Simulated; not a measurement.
What DFT gives for InGaTe₂

```yaml
crystal:
  lattice:
    - [0.00000, 6.47036, 0.00000]
    - [6.47036, 0.00000, 0.00000]
    - [3.23518, 3.23518, -6.14314]
  atoms:
    - { symbol: In, position: [0.00000, 0.00000, 0.00000] }
    - { symbol: In, position: [0.75000, 0.25000, 0.50000] }
    - { symbol: Te, position: [0.37500, 0.38500, 0.75000] }
    - { symbol: Te, position: [0.61500, 0.12500, 0.25000] }
    - { symbol: Te, position: [0.87500, 0.86500, 0.75000] }
    - { symbol: Te, position: [0.13500, 0.62500, 0.25000] }
    - { symbol: Ga, position: [0.50000, 0.50000, 0.00000] }
    - { symbol: Ga, position: [0.25000, 0.75000, 0.50000] }
```

Method: r2SCAN, no spin polarisation; PAW, plane waves to 500 eV, 6×6×6 Γ-centred mesh, fermi-dirac occupations (width 0.1 eV), atoms fixed.

(1) What do density and ELF say about some of the short contacts?

(2) Metal or insulator?

(3) What is the formation energy?

(4) What does the stress say?

Origin: a known structure type with other elements, at an estimated volume, so it need not be a known compound.

Results:

(1) Te–Ga at 2.72 Å: least valence density 0.35 e/Å³ and ELF 0.53 there. In–Te at 2.79 Å: least valence density 0.36 e/Å³ and ELF 0.47 there. These are pseudo-fields; inside the PAW spheres they differ from the all-electron ones.

(2) It is a metal, with about 5.6 states/eV a cell as the mean within 0.25 eV of the Fermi level, mostly Te p (36 %), In s (17 %) and Ga s (15 %).

(3) 0.02 eV an atom against the elements' usual phases (free molecules for gases, crystals otherwise, with no correction for O₂ or N₂), too near zero to call. Relaxing would lower it.

(4) The pressure is 7.3 GPa (compression positive), so with the atoms held at these fractions the cell would first expand. The principal stresses 5.7, 8.1, 8.1 GPa differ, so its shape would change too.

The run behind this (8 atoms in its input) took 4.9 min of wall time on one thread (processor not recorded). The program was a development build.
